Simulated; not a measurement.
VPt: frozen-core PAW against all-electron methods

```
CELL_PARAMETERS angstrom
2.72953 0.00000 0.00000
0.00000 2.72953 0.00000
0.00000 0.00000 3.93106
ATOMIC_POSITIONS crystal
V 0.50000 0.50000 0.50000
Pt 0.00000 0.00000 0.00000
```

Atoms are numbered in the order listed.

The geometry is COD entry 1538690, unchecked; take it as a test cell. The listed cell was then made from it by scaling, straining or moving an atom.

Spin–orbit coupling is left out, though it moves levels of the heavy atoms by tenths of an eV or more.

Methods: DFT, LDA, PAW with the program's default frozen-core files, scalar-relativistic; DFT, LDA, all-electron LAPW, scalar-relativistic.

For PAW: a Γ-centred 13×13×9 k mesh, Fermi–Dirac smearing of 0.05 eV, cutoff 420 eV, spin-polarised from start moments V1 1.5 μB (the moments died away, and the run ended non-magnetic); the PAW files were made with PBE, and the program remakes their frozen cores for this functional. LAPW targets a basis error of 0.25 meV/atom. The runs share mesh, smearing and spin set-up. Plane-wave (PAW) pressures include the program's estimate of the Pulay term.

Stress and pressure are positive in compression.

The cell's volume is scaled by 1.04.

```
       quantity     PAW    LAPW
 pressure (GPa)  -19.56  -19.54
stress xx (GPa)  -20.07  -20.05
stress zz (GPa)  -18.55  -18.52
```

PAW's pressure differs from the LAPW value by -0.02 GPa.

Of two timed runs behind this (inputs of 2 atoms), the shorter took 25 s of wall time and the longer 4.1 min, on one thread (processor not recorded). The program was a development build.
